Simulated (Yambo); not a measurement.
Yambo run on InAlSb2 (space group P-4m2, No. 115). The wavefunctions come from this Quantum ESPRESSO step (PBE, PseudoDojo stringent norm-conserving files, scalar-relativistic):

```
&CONTROL
  calculation = 'nscf'
  pseudo_dir = './pseudo'
  outdir = './out'
/
&SYSTEM
  ibrav = 0
  nat = 4
  ntyp = 3
  ecutwfc = 100.0
  ecutrho = 400.0
  occupations = 'fixed'
  force_symmorphic = .true.
  nbnd = 367
/
&ELECTRONS
  conv_thr = 4e-09
  diago_full_acc = .true.
  diago_thr_init = 1e-08
/
ATOMIC_SPECIES
Al 26.9815 Al.upf
In 114.8180 In.upf
Sb 121.7600 Sb.upf
CELL_PARAMETERS angstrom
  4.481100619000   0.000000000000   0.000000000000
  0.000000000000   4.481100619000   0.000000000000
  0.000000000000   0.000000000000   6.315087252000
ATOMIC_POSITIONS crystal
Al   0.000000000000   0.000000000000   0.000000000000
In   0.500000000000   0.500000000000   0.500000000000
Sb   0.000000000000   0.500000000000   0.233367065900
Sb   0.500000000000   0.000000000000   0.766632934100
K_POINTS automatic
2 2 2 0 0 0
```

Yambo input:

```
rim_cut
gw0
dyson
el_el_corr
HF_and_locXC
ppa
em1d
RandQpts= 1000000
RandGvec= 1 Ry
EXXRLvcs= 100 Ry
VXCRLvcs= 400 Ry
Chimod= "HARTREE"
% BndsRnXp
 13 | 366 |
%
NGsBlkXp= 12 Ry
% LongDrXp
 1.0 | 1.0 | 1.0 |
%
PPAPntXp= 27.2114 eV
% GbndRnge
 1 | 366 |
%
GTermKind= "BG"
DysSolver= "n"
ExtendOut
% QPkrange
 1 | 1 | 35 | 36 |
 4 | 4 | 35 | 36 |
 5 | 5 | 35 | 36 |
 6 | 6 | 35 | 36 |
%
```

k points by index: 1 = Γ, 4 = R, 5 = M, 6 = A.

The o-*.qp file then holds:

```
#    K-point    Band    Eo [eV]    E [eV]    E-Eo [eV]    Vxc [eV]    Vnlxc [eV]    Sc|Eo [eV]    Sc|E [eV]    dSc/dw|Eo [eV]    Re(Z)    Im(Z)
#
    1    35    0.000000    -0.543731    -0.543731    -12.53137    -14.26123    1.045282    1.186129    -7.047729    0.794279    -0.001412
    1    36    0.564633    0.719088    0.154456    -12.55859    -8.278232    -4.086093    -4.125906    -7.008944    0.795179    -0.001413
    4    35    -0.710474    -1.262162    -0.551688    -12.14264    -14.15087    1.309893    1.456548    -7.232327    0.790022    -0.001485
    4    36    0.719919    0.755915    0.035996    -11.47141    -7.545636    -3.880720    -3.889775    -6.824232    0.799495    -0.001413
    5    35    -2.084485    -2.672364    -0.587879    -11.28324    -13.30278    1.274800    1.431654    -7.259139    0.789407    -0.001505
    5    36    0.911148    0.769350    -0.141798    -10.08303    -6.594642    -3.664839    -3.630186    -6.654822    0.803494    -0.001401
    6    35    -2.716016    -3.340843    -0.624827    -10.22822    -12.38590    1.363080    1.532846    -7.392118    0.786373    -0.001568
    6    36    3.798623    3.922477    0.123854    -12.53767    -8.020634    -4.360054    -4.393181    -7.271560    0.789124    -0.001272
```
(The two width columns are left out.) Convergence of these settings isn't established.

Spin-orbit coupling is not included.

Geometry relaxed with PBEsol.

The structure is a Materials Project entry; no match was found in the copy of COD used, and its stability was not checked.
